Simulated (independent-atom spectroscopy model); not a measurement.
# Microprobe k-ratios of Ti₃B₄

Material: Ti₃B₄, density 4.572 g/cm³ (from a DFT-relaxed cell). k-ratios are calculated against notional pure-element standards by Monte Carlo with 8000 tracks; absorption is included, secondary fluorescence is not, and H to Be give no line. Absorption of lines under 1 keV comes from tables that are poor there, so their k-ratios are uncertain by tens of per cent; lines near an edge of the matrix are ill-defined too.

Beam 20 keV at normal incidence, take-off angle 40°.

```
 line  mass share (%)  k-ratio  k / mass fraction  escaping fraction  mean depth (nm)
Ti Kα            76.9    0.740               0.96               0.96              590
 B Kα            23.1    0.109               0.47               0.07              740
```

Run: 1.2 s of CPU time on 1 thread of Intel(R) Xeon(R) Processor @ 2.60GHz (shared host), peak memory 0.87 GiB. The time includes the standards where they had not yet been cached.
